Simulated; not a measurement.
Task: Each is relaxed and computed with an electronic-structure code at the PBE level (PAW). Which is the only metal?
A. GeS, wurtzite
B. TiO2, anatase
C. TiGe, P-6m2 (Ti on 1a, Ge on 1f)
D. GeS2, R-3m (Ge on 3a, S on 6c)

Result: C, TiGe, P-6m2 (Ti on 1a, Ge on 1f). TiGe: metal; TiO2: gap 2.12 eV (indirect); GeS2: gap 0.67 eV (indirect); GeS: gap 1.00 eV (indirect). Constructed cells (a structure type filled with these elements, in neither database checked): TiGe, P-6m2 (Ti on 1a, Ge on 1f); GeS2, R-3m (Ge on 3a, S on 6c); GeS, wurtzite. Weakly bound layers, chains or molecules computed without a dispersion correction, so cells and soft constants are ill determined: GeS2, R-3m (Ge on 3a, S on 6c). All cells were relaxed under the symmetry of their starts (and spin orders); stability against distortions was not tested throughout. Rows with no word on spin ran without spin polarisation. Spin–orbit coupling is left out wherever it is not named.

Potentials: the later of the program's two PAW sets.
